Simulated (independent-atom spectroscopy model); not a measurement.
Simulated: specular X-ray reflectivity by Parratt recursion with Névot-Croce roughness and Henke factors; no beam divergence or background; θ is the grazing angle of incidence, not 2θ. Photon energy 6930.3 eV (λ = 1.7890 Å).

Q: A film of SnO₂ lies on MgO (density 3.58 g/cm³, roughness 0.91 nm). What thickness, density and surface roughness give this curve?

(θ (°), log₁₀ R): (0.070, -0.02), (0.090, -0.02), (0.110, -0.03), (0.130, -0.03), (0.150, -0.04), (0.170, -0.05), (0.190, -0.05), (0.210, -0.06), (0.230, -0.07), (0.250, -0.08), (0.270, -0.09), (0.290, -0.11), (0.310, -0.13), (0.330, -0.15), (0.350, -0.19), (0.370, -0.26), (0.390, -0.41), (0.410, -0.63), (0.430, -0.82), (0.450, -1.05), (0.470, -1.09), (0.490, -1.24), (0.510, -1.48), (0.530, -1.49), (0.550, -1.50), (0.570, -1.68), (0.590, -1.90), (0.610, -1.86), (0.630, -1.83), (0.650, -1.97), (0.670, -2.21), (0.690, -2.24), (0.710, -2.14), (0.730, -2.18), (0.750, -2.39), (0.770, -2.58), (0.790, -2.51), (0.810, -2.43), (0.830, -2.50), (0.850, -2.72), (0.870, -2.88), (0.890, -2.78), (0.910, -2.70), (0.930, -2.78), (0.950, -3.00), (0.970, -3.15), (0.990, -3.05), (1.010, -2.96), (1.030, -3.03), (1.050, -3.24)

A: The curve was made with thickness 46.5 nm, density 6.1 g/cm³ and roughness 0.7 nm. In a fit the fringe spacing fixes the thickness, the fringe contrast, and the critical angle where the film's is the higher one, the density, and the decay at high angle the roughness. Three successive clear minima on this grid, from 0.77° to 0.97°, give λ/(2Δsin θ) ≈ 51 nm without a refraction correction.
